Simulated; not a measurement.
Task: BaSn2 in space group P-3m1 (No. 164; Ba on 1b, Sn on 2d) is relaxed with the unnamed program at the PBEsol level (PAW). What lattice parameters of the conventional cell result?

Result: a = 4.681 Å, c = 5.428 Å.

Task: Give the free coordinates with the occupied sites.

Result: In one choice of origin and axes:

```csv
atom,site,symmetry,x,y,z
Ba,1b,-3m.,0.0000,0.0000,0.5000
Sn,2d,3m.,0.3333,0.6667,0.1050
```

The measured cell (COD 8102994; 293 K, pressure taken as ambient) has 34.65 Å³ per atom; the computed volume differs by -0.9 %, which includes thermal expansion and zero-point motion.

The workflow started from an entry of the Crystallography Open Database (COD, 293 K). Whether it is the stable phase at ambient conditions was not checked. The PBEsol relaxation kept the symmetry of its start; whether a distortion lowers the energy is not shown. Axis ratios of metals converge slowly with the k-mesh, so a and c are less sure than the volume. Spin–orbit coupling is left out wherever it is not named.

Potentials: the later of the program's two PAW sets.
